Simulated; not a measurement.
Question: MgTl (CsCl type, Pm-3m) is relaxed with PBE in a plane-wave PAW code. What lattice parameters of the conventional cell result?

Answer: a = 3.695 Å.

The workflow started from a Materials Project entry (that database holds measured and hypothetical structures alike); the Crystallography Open Database files this formula in space group No. 221, but the cells were not matched. Whether it is the stable phase at ambient conditions was not checked. The cell was relaxed with PBE under the symmetry of its start; its stability against distortions is not shown here. Spin–orbit coupling is left out wherever it is not named.

Potentials: the later of the program's two PAW sets.
